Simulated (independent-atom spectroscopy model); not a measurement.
# Ga₂Os: calculated X-ray and electron spectroscopy data

Density 12.815 g/cm³ (from a cell in the Crystallography Open Database); formula mass 330 g/mol; mass fractions Ga 42.3 %, Os 57.7 %.

**Photon attenuation.** Computed as the mass-weighted sum of elemental attenuation coefficients from the Elam tables.

```
hν (keV)  μ/ρ (cm²/g)  half-value layer (mm)  photo (%)  coherent (%)  incoherent (%)
    3.85        839.4               0.000644       99.2           0.8             0.0
       5        438.2                0.00123       98.7           1.3             0.0
      10        74.76                0.00724       95.5           4.4             0.1
      20        57.22                0.00945       97.2           2.6             0.1
      30        19.52                 0.0277       95.0           4.5             0.5
      40        9.053                 0.0597       92.5           6.3             1.2
    59.9        3.113                  0.174       86.7           9.7             3.6
      80        5.156                  0.105       94.2           3.7             2.2
     511       0.1144                   4.73       32.1           5.6            62.3
```

**X-ray fluorescence.** Calculated with the Sherman equation for a thick sample under monochromatic light: primary fluorescence only, ideal detector. Only a fixed set of main lines is modelled (Kα, Kβ; from Sc Lℓ, Lη, Lα, Lβ1-4,6,15, Lγ1-3; from Gd Mα and Mβ, which are rough), and Siegbahn partners within 80 eV are merged at their weighted mean. Lines under 1 keV or 0.3 % are left out.

Conditions: 40 keV photons, incidence 60°, take-off 40° from the surface.

```
energy (keV)  assignment  relative intensity  depth (μm)
       1.909    Os Mα1,2                0.57        0.28
       7.822       Os Lℓ                 2.1         3.4
       8.904    Os Lα1,2                60.0         4.7
       9.243    Ga Kα1,2               100.0         5.1
       9.336       Os Lη                 1.1         5.2
      10.176      Os Lβ4                10.5         6.4
      10.217      Os Lβ6                0.96         6.5
      10.263    Ga Kβ1,3                18.0         6.5
      10.354      Os Lβ1                54.2         6.7
      10.511      Os Lβ3                 6.6         3.3
      10.596   Os Lβ2,15                 7.9         3.4
      12.096      Os Lγ1                 4.8         3.1
      12.466    Os Lγ2,3                 2.6         2.8
```

The depth is the 1/e sampling depth of each line in this geometry.

**Electron-excited X-ray lines.** Calculated thin-foil intensities (RBEB ionisation, xraylib yields and rates) for an ideal detector. Only a fixed set of main lines is modelled (Kα, Kβ; from Sc Lℓ, Lη, Lα, Lβ1-4,6,15, Lγ1-3; from Gd Mα and Mβ, which are rough), and Siegbahn partners within 80 eV are merged at their weighted mean. Lines under 0.5 % are left out.

Conditions: 200 keV beam, spectrum up to 20 keV.

```csv
energy (keV),assignment,relative intensity
0.957,Ga Lℓ,5.2
0.984,Ga Lη,2.2
1.098,"Ga Lα1,2",100.0
1.125,Ga Lβ1,45.5
1.193,"Ga Lβ3,4",5.6
1.909,"Os Mα1,2",84.9
1.977,Os Mβ,25.8
7.822,Os Lℓ,2.5
8.904,"Os Lα1,2",52.7
9.243,"Ga Kα1,2",92.1
9.336,Os Lη,0.57
10.176,Os Lβ4,3.1
10.217,Os Lβ6,0.61
10.263,"Ga Kβ1,3",12.9
10.354,Os Lβ1,21.3
10.511,Os Lβ3,3.8
10.596,"Os Lβ2,15",9.5
12.096,Os Lγ1,4.1
12.466,"Os Lγ2,3",1.8
```

**Photoelectron survey.** Simulated without chemical shifts from Dirac-Slater cross sections, dipole angular factors and TPP-2M paths; analyser transmission is flat. The TPP-2M gap parameter is set to 0, which shortens the paths if the solid is an insulator. Listed are full shells bound by more than 14 eV, with kinetic energy above 150 eV and area above 1 % of the strongest (a doublet is listed only if both partners pass the cuts on binding and kinetic energy, and then whole if its stronger partner passes 1 %); Auger lines and the 2s levels of N, O and F are left out, and shallow levels are bands in real solids.

Conditions: photon energy 1486.7 eV, 90° between source and analyser.

| binding energy (eV) | assignment | relative intensity |
| --- | --- | --- |
| 18.7 | Ga 3d | 12.4 |
| 44.5 | Os 5p3/2 | 5.9 |
| 50.7 | Os 4f7/2 | 39.3 |
| 53.4 | Os 4f5/2 | 30.9 |
| 58.0 | Os 5p1/2 | 2.6 |
| 84.0 | Os 5s | 2.8 |
| 100.0 | Ga 3p3/2 | 25.9 |
| 103.5 | Ga 3p1/2 | 13.4 |
| 159.5 | Ga 3s | 14.6 |
| 278.5 | Os 4d5/2 | 54.7 |
| 293.1 | Os 4d3/2 | 36.8 |
| 470.7 | Os 4p3/2 | 26.3 |
| 549.1 | Os 4p1/2 | 9.7 |
| 658.2 | Os 4s | 8.4 |
| 1116.4 | Ga 2p3/2 | 100.0 |
| 1143.2 | Ga 2p1/2 | 49.0 |
| 1299.0 | Ga 2s | 22.5 |
